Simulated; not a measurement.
The start is a generated cell, Mg2Si built in the AFLOW prototype AB2_mC6_12_a_i (C34, as in Te2Au). A full variable-cell relaxation at zero pressure is run with PBEsol (plane waves to 420 eV, PAW, scalar-relativistic). The first steps use a coarse 6×6×5 k-mesh.

Starting cell:
```
Mg2Si
1.0
    3.56840    -2.18750     0.00000
    3.56840     2.18750     0.00000
   -0.00351     0.00000     5.03219
Si Mg
1 2
Direct
  0.00000   0.00000   0.00000
  0.68790   0.68790   0.28890
  0.31210   0.31210   0.71110
```

Problem. How large is the pressure on the unrelaxed cell, and of which sign?

Solution. -4.7 GPa (negative: the cell is under tension).

Problem. Does the structure survive the relaxation? Give the final space group.

Solution. The space group goes from C2/m (No. 12) to Fm-3m (No. 225); the end is AFLOW prototype AB2_cF12_225_a_c (C1, as in CaF2), with 3 atoms in the primitive cell.

Problem. How much energy is released per atom?

Solution. 0.54 eV/atom.

Problem. How do the shortest distances between atoms change?

Solution. The closest pairs of elements (up to four, under 3.6 Å), start → end: Mg–Si 2.66 → 2.74 Å; Mg–Mg 3.18 → 3.16 Å.

Problem. Is the relaxed structure metallic? Give its gap.

Solution. 0.12 eV, indirect (valence top at Γ, conduction bottom at X) (no spin-orbit coupling).

Problem. Give the final cell and atomic positions.

Solution. 
```cif
data_Mg8Si4
_chemical_formula_sum 'Si4 Mg8'
_space_group_name_H-M_alt 'Fm-3m'
_space_group_IT_number 225
_space_group_name_Hall '-F 4 2 3'
_cell_length_a 6.32482
_cell_length_b 6.32482
_cell_length_c 6.32482
_cell_angle_alpha 90.000
_cell_angle_beta 90.000
_cell_angle_gamma 90.000
loop_
_atom_site_label
_atom_site_type_symbol
_atom_site_symmetry_multiplicity
_atom_site_Wyckoff_symbol
_atom_site_fract_x
_atom_site_fract_y
_atom_site_fract_z
_atom_site_occupancy
Si1 Si 4 a 0.00000 0.00000 0.00000 1
Mg1 Mg 8 c 0.25000 0.25000 0.25000 1
```
(The calculation used a cell of 3 atoms; values per cell refer to that cell.)

Final values are on a 9×9×9 k-mesh of the relaxed cell. No spin polarisation in the result.

The run could not lose the symmetry of its start; a randomly shaken copy of 6 atoms returns to this structure.

The first start was generated by placing the elements on the sites of a structure type. A measured structure of Mg2Si has the same space group, Fm-3m (No. 225); the sites were not compared with it.
